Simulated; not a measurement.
Q: LaSi2 in space group I4_1/amd (No. 141; La on 4b, Si on 8e) is relaxed with PBE (plane waves, PAW). What lattice parameters of the conventional cell result?

A: a = 4.342 Å, c = 13.851 Å.

Q: Give the free coordinates with the occupied sites.

A: In one choice of origin and axes:

```json
[
 {"atom": "La", "site": "4b", "symmetry": "-4m2", "x": "0.0000", "y": "0.0000", "z": "0.5000"},
 {"atom": "Si", "site": "8e", "symmetry": "2mm.", "x": "0.0000", "y": "0.0000", "z": "0.0850"}
]
```

Q: Is it a metal or does it have a gap at this level?

A: No gap at this level.

The workflow started from a Materials Project entry (that database holds measured and hypothetical structures alike); the Crystallography Open Database files this formula in space group No. 141, but the cells were not matched. Whether it is the stable phase at ambient conditions was not checked. The PBE relaxation kept the symmetry of its start; whether a distortion lowers the energy is not shown. Scalar-relativistic: spin–orbit coupling is off unless named, which matters more the heavier the elements.

Potentials: the earlier of the program's two PAW sets.
